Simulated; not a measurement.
ScAg (CsCl type, space group No. 221) at seven volumes, plane-wave PAW PBEsol, scaled uniformly. One row is withheld.

```tsv
V (Å³/atom)	P (GPa)
17.600	10.79
18.180	?
18.761	3.02
19.341	0.00
19.921	-2.56
20.501	-4.72
21.082	-6.55
```

**Question.** Fit the shown pressures and predict the withheld one.

**Answer.** P = (3/2)B₀(x^(7/2) − x^(5/2))[1 + (3/4)(B′ − 4)(x − 1)] with x = (V₀/V)^(2/3). Least squares on the six rows gives V₀ = 19.341 Å³/atom, B₀ = 92.4 GPa, B′ = 4.52. At V = 18.180, x = 1.0421 and P = 6.58 GPa. The run itself gave 6.59 GPa.

Space group Pm-3m (CsCl type). A made-up cell: these elements were put on the sites of a structure type; the Crystallography Open Database files this formula in space group No. 221, but the cells were not matched. Its standing as an ambient phase is unchecked. The cell was relaxed with PBEsol under the symmetry of its start; of distortions, only those at the zone centre were tested. No spin polarisation was allowed.

Potentials: the earlier of the program's two PAW sets. The files were generated under PBE; for other functionals the program regenerates the frozen cores, and for LDA and PBEsol the local potential too.
